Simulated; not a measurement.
Task: PrN (rock salt, Fm-3m) is relaxed with PBEsol (plane waves, PAW). What lattice parameters of the conventional cell result?

Result: a = 4.969 Å.

These are the values of the symmetrised cell.

Task: Is it a metal or does it have a gap at this level?

Result: No gap at this level.

The workflow started from a Materials Project entry (that database holds measured and hypothetical structures alike); the Crystallography Open Database files this formula in space group No. 225, but the cells were not matched. Its standing as an ambient phase is unchecked. The PBEsol relaxation kept the symmetry of its start; its stability against distortions is not shown here. Magnetic state: ferromagnetic, chosen from 3 collinear starts compared on coarse meshes (ties went to the first, and starts can fall back to one state), not a proven ground state. Caveat: open 4f shells can settle in a state that is not the lowest. No Hubbard U is applied. Scalar-relativistic: spin–orbit coupling is off unless named, which matters more the heavier the elements.

Potentials: the later of the program's two PAW sets.
